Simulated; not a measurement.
The relaxed structure here is a generated cell of HgS: the first start was made by placing the elements on the sites of a structure type, and the end was not matched to a known phase here, so it may be hypothetical. Known forms of HgS include space group No. 154, 216.

The end point of a relaxation of HgS. Space group Cmcm (No. 63). These are PBEsol (plane waves to 420 eV, PAW, scalar-relativistic) values and carry that method's errors.

Space group Cmcm (No. 63); a = 3.734 Å, b = 6.819 Å, c = 6.592 Å, α = β = γ = 90.00°

```
atom  site  symmetry       x       y       z
----  ----  --------  ------  ------  ------
Hg      4b     2/m..  0.0000  0.5000  0.0000
S       4c       m2m  0.0000  0.1503  0.2500
```
(The calculation used a cell of 4 atoms; values per cell refer to that cell.)

- Volume per atom = 20.98 Å³
- Band gap = zero (metallic)
- Density of states at the Fermi level = about 0.20 states/eV/atom (0.05 eV Fermi–Dirac broadening, 14×14×7 k-mesh)
- Shortest distances = Hg–S 2.69 Å; Hg–Hg 3.30 Å
- k-mesh = 14×14×7

Band energies at high-symmetry points (eV from the Fermi level; labels of this space group; no spin-orbit coupling), from −5 eV up to 5.0 eV:

```csv
point,energies
Γ,-4.80 -1.74 -1.48 -1.27 -1.21 0.00 0.32 2.93
Y,-4.39 -4.31 -3.55 -2.77 -2.44 0.28 2.06 2.61 3.52
C0,-3.61 -2.56 -2.15 -2.14 -1.64 -1.13 3.94
Σ0,-3.61 -2.56 -2.15 -2.14 -1.64 -1.13 3.94
Z,-4.48 -4.48 -0.66 -0.66 -0.55 -0.55 2.04 2.04
A0,-4.99 -4.99 -3.46 -3.46 -0.33 -0.33 1.89 1.89 3.87 3.87
E0,-4.99 -4.99 -3.46 -3.46 -0.33 -0.33 1.89 1.89 3.87 3.87
T,-1.44 -1.44 -1.17 -1.17 0.43 0.43
```

No spin polarisation in the result.

The run could not lower the symmetry of its start; a shaken copy of this end point relaxes with PBEsol to P2₁/c (No. 14), 0.15 eV/atom lower.
